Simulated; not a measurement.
Method: PBE, scalar-relativistic; no spin polarisation; PAW, 600 eV, Γ-centred 6×6×4 mesh, 0.05 eV Gaussian smearing. The datasets are the program's generated set soft_2.

A crystal of composition XTe, relaxed at this level of theory, gives this pattern between 10° and 80°.

Cu Kα1 powder pattern (kinematic, no thermal factors).
```tsv
2θ (°)	relative intensity
20.11	4
20.36	35
22.73	27
28.77	100
35.64	43
36.84	8
40.89	10
41.27	5
41.39	6
42.70	5
46.09	9
46.43	28
52.20	3
55.34	25
55.74	5
56.20	2
56.80	4
59.59	4
59.88	26
64.03	8
64.81	3
67.14	10
67.85	1
68.35	1
71.41	5
75.48	5
78.39	6
78.81	9
79.15	2
79.53	2
```

Question: Which lattice and cell does the pattern come from?

Answer: Hexagonal, space group P6_3/mmc (No. 194), a = 5.034 Å, b = 5.034 Å, c = 8.822 Å, α = 90.00°, β = 90.00°, γ = 120.00°. The line positions fix the lattice at most, not the space group, and lines under 1 % of the strongest aren't listed; this is the group of the computed cell.

A compound XTe has these computed properties.

| Item | Value |
| --- | --- |
| Band gap | 1.99 eV |
| Smallest direct gap | 2.04 eV |
| Bader charges | X 1.38; Te -1.38 e |
| Formation energy from the elements (0 K, uncorrected) | -1.62 eV/atom |
| Bulk modulus (Birch–Murnaghan) | 26 GPa |
| Pressure derivative B0′ | 4.3 |

Sites: X on 2a, Te on 2c.

Question: Which element is X?
A. Fr
B. Ra
C. Ac
D. Th

Answer: B. X is Ra, so the compound is RaTe.

This is a trial structure: the heavier alkaline earths' oxides and chalcogenides take the rock-salt structure.

Kohn–Sham gaps of semilocal functionals lie under measured ones, often by a third or more. For elements this heavy, spin–orbit coupling would shift levels and gaps; it isn't included here.

Wall times with 4 atoms in the input, where recorded: PBE fixed-volume relaxation (7 runs), 55 to 87 s each; PBE single point, 3 min. They ran on 2 threads (processor not recorded). This isn't a like-for-like benchmark. The program was a development build.
